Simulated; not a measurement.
W2CS2:
```yaml
crystal:
  lattice:
    - [3.06634, 0.00000, 0.00000]
    - [-1.53317, 2.65553, 0.00000]
    - [0.00000, 0.00000, 38.00000]
  atoms:
    - { symbol: S, position: [0.00000, 0.00000, 0.42203] }
    - { symbol: W, position: [0.66667, 0.33333, 0.46483] }
    - { symbol: C, position: [0.00000, 0.00000, 0.50000] }
    - { symbol: W, position: [0.33333, 0.66667, 0.53517] }
    - { symbol: S, position: [0.00000, 0.00000, 0.57797] }
```
The layer is periodic in x and y and isolated along z.

Relaxed with PBE.

Problem. All from DFT-PBE with PAW potentials, unless another level is named. Give the electronic character.

Solution. metallic.

Problem. What about the gap with spin–orbit coupling?

Solution. none.

Problem. Predict the work function.

Solution. 5.15 eV.

Space group P-3m1 (M2XT2 MXene (hcp sites)-type). The layer was typed in or built on a layer type; whether it exists free-standing was not checked. Symmetry was held in the PBE relaxation; its stability against distortions is not shown here. No spin polarisation was allowed. Scalar-relativistic: spin–orbit coupling is off unless named, which matters more the heavier the elements.

Potentials: the later of the program's two PAW sets.
